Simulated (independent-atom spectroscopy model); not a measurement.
## Ion backscattering of FeSi₂

Material: FeSi₂, density 5.036 g/cm³ (from a cell in the Crystallography Open Database). Simulated ion backscattering from a thin film (Rutherford cross sections with L'Ecuyer screening, mean atomic weights, no energy loss or resonances); ideal resolution, and atoms about as light as the ion give no peak.

Conditions: 0.1 MeV ¹H ions, scattering angle 170°.

| energy (keV) | assignment | relative intensity | kinematic factor | cross section (b/sr) |
| --- | --- | --- | --- | --- |
| 86.7 | Si | 59.2 | 0.8672 | 25.3 |
| 93.1 | Fe | 100.0 | 0.9309 | 85.5 |
